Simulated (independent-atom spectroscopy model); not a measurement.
## EuZrF₆: ion backscattering

Material: EuZrF₆, density 5.392 g/cm³ (from a DFT-relaxed cell). Calculated for a thin film: kinematic factor at the mean atomic weight, Rutherford cross section in the laboratory frame with L'Ecuyer screening, area = atoms × cross section. Energy loss, isotope splitting and nuclear resonances are left out, resolution is ideal, and atoms about as light as the ion give no peak.

Input settings:

```yaml
task: "rbs"
elements: ["Eu", "Zr", "F"]
counts: [1, 1, 6]
density: 5.392   # g/cm^3
ion: "H"
ion_energy: 0.1   # MeV
scattering_angle: 150   # deg
```

Conditions: 0.1 MeV ¹H ions, scattering angle 150°.

```
energy (keV)  assignment  relative intensity  kinematic factor  cross section (b/sr)
        82.0           F                13.8            0.8203                  11.9
        96.0          Zr                42.9            0.9596                   222
        97.6          Eu               100.0            0.9756                   518
```

Problem. How do the shares of the listed intensity compare with the atomic fractions?

Solution. Eu: 63.8 % of the intensity, 12.5 % of the atoms; Zr: 27.4 % of the intensity, 12.5 % of the atoms; F: 8.8 % of the intensity, 75.0 % of the atoms. The Rutherford cross section grows roughly as Z².
